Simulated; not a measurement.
**Formation energy of AcS in the PtS-type structure**

Level of theory: DFT, PBEsol, scalar-relativistic, no spin polarisation; plane waves to 600 eV with PAW datasets, Γ-centred 8×8×4 mesh, 0.05 eV Gaussian smearing; PAW files: the program's generated set soft_2.

The cell came from substitution into a structure type; whether the compound takes it is for experiment to say.

The structure is tetragonal, space group P4_2/mmc (No. 131). The conventional cell has a = 4.483 Å, b = 4.483 Å, c = 7.416 Å, α = 90.00°, β = 90.00°, γ = 90.00°. Ac (site symmetry mmm) is surrounded by 4 S at 2.91 Å. Around S (site symmetry -4m2) lie 4 Ac at 2.91 Å. (Neighbours are counted to 15 % beyond the shortest distance.)

The elements were computed in their standard states with the same datasets, cutoff and functional (metals past bismuth relaxed, though not below 94.5 % of their measured volumes, the rest of the way estimated from pressure and bulk modulus). Total energies depend on the potentials used, so only differences within one code and one set of settings carry meaning.

Energy of the relaxed cell (4 atoms, smearing extrapolated to zero): -33492.955 eV. Elements, in eV/atom: Ac -15858.377, S -884.892.

**Question.** What is the formation energy?

**Answer.** [-33492.955 − (2 × -15858.377 + 2 × -884.892)] / 4 = -1.60 eV/atom, or -155 kJ per mole of atoms.

The value is for 0 K, without zero-point energy. Uncorrected semilocal values for oxides, chalcogenides and halides often miss by tenths of an eV an atom. A negative value shows stability against the elements alone, not against other compounds or structures.

A formal count (Ac³⁺, S²⁻) leaves 1 electron a formula unit beyond the anions' closed shells. It goes into the bands above the anion p states, which fits the metal found.

Spin–orbit coupling, which matters for such heavy elements, is left out.

Wall-clock times with 4 atoms in the input, where recorded: PBEsol fixed-volume relaxation, 19 s; PBEsol single point, 35 s. They ran on 4 threads (processor not recorded). Launch command: `dft run input.yaml --threads 4 --pin off --max-ram 4096MiB --backend cpu --events-out ev --progress --plain --runs-dir out`. The times give a sense of scale, and aren't a controlled comparison. The program was a development build.
